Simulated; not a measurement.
## What DFT gives for P$_{2}$W

```yaml
crystal:
  lattice:
    - [6.34863, -0.15444, -0.03263]
    - [1.72330, -5.54572, -0.02238]
    - [0.02564, -0.01268, -4.98737]
  atoms:
    - { symbol: P, position: [0.22561, 0.12611, 0.87682] }
    - { symbol: P, position: [0.72762, 0.15377, 0.90338] }
    - { symbol: P, position: [0.27520, 0.82603, 0.37650] }
    - { symbol: P, position: [0.81067, 0.84282, 0.35605] }
    - { symbol: P, position: [0.15818, 0.43044, 0.26121] }
    - { symbol: P, position: [0.58803, 0.41275, 0.20239] }
    - { symbol: P, position: [0.39453, 0.59515, 0.68212] }
    - { symbol: P, position: [0.89160, 0.57840, 0.69972] }
    - { symbol: W, position: [0.03055, 0.84351, 0.03643] }
    - { symbol: W, position: [0.54144, 0.82873, 0.97355] }
    - { symbol: W, position: [0.43484, 0.17523, 0.47604] }
    - { symbol: W, position: [0.94529, 0.19489, 0.46112] }
```

Method: PBE, no spin polarisation; PAW, plane waves to 420 eV, 3×3×4 (shifted by 0.5, 0.5, 0 steps) mesh, fermi-dirac occupations (width 0.1 eV), atoms fixed.

Q: Is the cell too large or too small?

A: The pressure is 15.0 GPa (compression positive), so with the atoms held at these fractions the cell would first expand; the forces are large, so a full relaxation may end otherwise. The principal stresses 4.4, 15.7, 24.9 GPa differ, so its shape would change too.

Q: Which atom feels the largest force, and which way?

A: The largest is on W9: 9.98 eV/Å, components (4.48, 4.50, 7.71). It makes 150° with the line to a nearest neighbour, P4 at 2.11 Å, pointing away from it.

Q: What is the formation energy?

A: 0.08 eV an atom against the elements' usual phases (free molecules for gases, crystals otherwise, with no correction for O₂ or N₂), so at this geometry it isn't bound against them. Relaxing would lower it.

Q: Is there a gap?

A: It is a metal, with about 3.1 states/eV a cell as the mean within 0.25 eV of the Fermi level, mostly W d (59 %) and P p (27 %).

Origin: a strained cell with displaced atoms, so it need not be a known compound. Caveats: the k mesh is coarse if the cell is a metal; atoms or cell far from equilibrium.

The run behind this (12 atoms in its input) took 34 s of wall time on one thread (processor not recorded). The program was a development build.
